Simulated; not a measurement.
Problem. Each is relaxed and computed with LDA (plane waves, PAW). Which is the only metal?
A. InP, wurtzite
B. LiTaO3, P4/mbm (Li on 2c, Ta on 2a, O on 2b, O on 4g)
C. TaP, P-6m2 (Ta on 1e, P on 1b)
D. AlP, zinc blende

Solution. C, TaP, P-6m2 (Ta on 1e, P on 1b). TaP: metal; AlP: gap 1.42 eV (indirect); LiTaO3: gap 2.40 eV (indirect); InP: gap 0.64 eV (direct). Not the usual ambient phase: LiTaO3, P4/mbm (Li on 2c, Ta on 2a, O on 2b, O on 4g); InP, wurtzite. Standing as an ambient phase not checked: TaP, P-6m2 (Ta on 1e, P on 1b). Unstable at this level: LiTaO3, P4/mbm (Li on 2c, Ta on 2a, O on 2b, O on 4g). All cells were relaxed under the symmetry of their starts (and spin orders); stability against distortions was not tested throughout. Rows with no word on spin ran without spin polarisation. Spin–orbit coupling is left out wherever it is not named.

Potentials: the later of the program's two PAW sets.
